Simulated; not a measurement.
An elastic tensor (GPa, Voigt order, standard axes) from PBE (plane waves, PAW):

```
 139  87.8  87.8   0.0   0.0   0.0
87.8   139  87.8   0.0   0.0   0.0
87.8  87.8   139   0.0   0.0   0.0
 0.0   0.0   0.0  48.5   0.0   0.0
 0.0   0.0   0.0   0.0  48.5   0.0
 0.0   0.0   0.0   0.0   0.0  48.5
```

Task: Which compound is it?
A) AlN, rock salt
B) Al2Au, fluorite or antifluorite type
C) AlNi, CsCl type
D) Mg2Si, fluorite or antifluorite type

Result: B, Al2Au, fluorite or antifluorite type

Space group Fm-3m (fluorite or antifluorite type). Symmetry was held in the PBE relaxation; phonons on a q-mesh show no instability. As this level gives no gap, shear constants depend on the k-mesh and smearing (Fermi–Dirac, 0.1 eV here). Scalar-relativistic: spin–orbit coupling is off unless named, which matters more the heavier the elements.

Potentials: the later of the program's two PAW sets.
